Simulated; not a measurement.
A scan (energy against volume; even scaling of the relaxed cell, symmetry kept) gave these values. Level of theory: PBEsol (plane waves to 420 eV, PAW, scalar-relativistic).

The bulk modulus at fixed cell shape B₀ (third-order Birch-Murnaghan fit) comes out as 141 GPa. The pressure derivative B₀′ (fit) is 4.5 and the equilibrium volume of the fit comes out as 16.57 Å³/atom.

**Question.** Of these crystals, all scanned alike, which one is it?
A. hypothetical WSi₂ (space group Fddd)
B. ZrSiS (space group P4/nmm)
C. hypothetical SiC (space group Pnma)
D. Pb₂Au (space group I4/mcm)

**Answer.** B, ZrSiS (space group P4/nmm). The others have, for the bulk modulus at fixed cell shape: SiC 182 GPa, WSi2 231 GPa, Pb2Au 68.5 GPa

All were relaxed with their symmetry unable to fall. SiC was placed on the given prototype; in this space group it isn't among the measured cells at hand, so it is a hypothetical phase, unless it forms under other conditions; the measured ambient cells at hand have space group No. 186 or 216. Spin-orbit coupling is left out. The relaxation of Pb2Au began in Ibam and ended in this group. WSi2 is run without spin polarisation. WSi2 was placed on the given prototype; in this space group it isn't among the measured cells at hand, so it is a hypothetical phase, unless it forms under other conditions; the measured ambient cells at hand have space group No. 139. ZrSiS is run without spin polarisation. With the shape held, the modulus is that of even scaling; a crystal free to change shape is softer.

(A scan under strain: stresses follow from slopes of the energy per volume, elastic moduli from its curvatures.)
